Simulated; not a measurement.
**Computed frozen-phonon scan: SiO2, seifertite (α-PbO2 type, space group Pbcn)**

Starting cell, SiO2, seifertite (space group Pbcn):

```
CELL_PARAMETERS angstrom
      4.08149     0.00000     0.00000
      0.00000     5.04073     0.00000
      0.00000     0.00000     4.49591
ATOMIC_POSITIONS crystal
  Si 0.00000 0.65209 0.25000
  Si 0.50000 0.84791 0.75000
  Si 0.50000 0.15209 0.25000
  Si 0.00000 0.34791 0.75000
  O  0.76842 0.38285 0.08016
  O  0.73158 0.11715 0.58016
  O  0.73158 0.88285 0.08016
  O  0.76842 0.61715 0.58016
  O  0.23158 0.61715 0.91984
  O  0.26842 0.88285 0.41984
  O  0.26842 0.11715 0.91984
  O  0.23158 0.38285 0.41984
```

A phonon eigenvector at Γ is frozen into this cell: atom i moves by Q times the vector below, so Q is the largest atomic displacement, in Å. The cell is held.

| atom | x | y | z |
|---|---|---|---|
| Si1 | 0.060 | 0.000 | 0.163 |
| Si2 | 0.060 | 0.000 | -0.163 |
| Si3 | -0.060 | 0.000 | 0.163 |
| Si4 | -0.060 | 0.000 | -0.163 |
| O5 | 0.521 | 0.664 | 0.536 |
| O6 | 0.521 | 0.664 | -0.536 |
| O7 | -0.521 | 0.664 | 0.536 |
| O8 | -0.521 | 0.664 | -0.536 |
| O9 | -0.521 | -0.664 | -0.536 |
| O10 | -0.521 | -0.664 | 0.536 |
| O11 | 0.521 | -0.664 | -0.536 |
| O12 | 0.521 | -0.664 | 0.536 |

Calculation: PBEsol (plane waves to 420 eV, PAW, scalar-relativistic). k mesh 7×5×6 (Γ-centred), Fermi-Dirac smearing 0.05 eV. The energy includes the smearing's −TS. Compression counts positive. This is the structure of seifertite, a high-pressure polymorph of SiO2 with six-coordinated Si, here relaxed at zero pressure. SiO2 was relaxed with its symmetry unable to fall. The relaxation of SiO2 began in Pca2_1 and ended in this group. The zero of ΔE is the undisplaced structure.

```csv
Q (Å),ΔE (meV/cell),P (GPa),−dE/dQ from forces (eV/Å)
-0.100,861,3.75,17.301
-0.083,597,2.60,14.377
-0.067,382,1.66,11.477
-0.050,215,0.94,8.592
-0.033,95,0.42,5.720
-0.017,24,0.11,2.859
0.000,0,0.00,0.000
0.017,24,0.11,-2.859
0.033,95,0.42,-5.720
0.050,215,0.94,-8.592
0.067,382,1.66,-11.477
0.083,597,2.60,-14.377
0.100,861,3.75,-17.301
```

Read from the data:

The energy at Q = 0.100 Å is 861 meV/cell. Space group of the distorted cell: P2_1/c (No. 14), lowered from Pbcn. Symmetry of the curve: even: the same for both signs. Shape of the curve: a single well with its minimum at or next to zero displacement. Harmonic wavenumber from the curvature (finite differences): 596 cm⁻¹. Wavenumber by perturbation theory (DFPT, on another k mesh): 596 cm⁻¹.

(For displaced atoms, the force is minus the slope of the energy, and its curvature is a force constant, which sets phonon frequencies.)
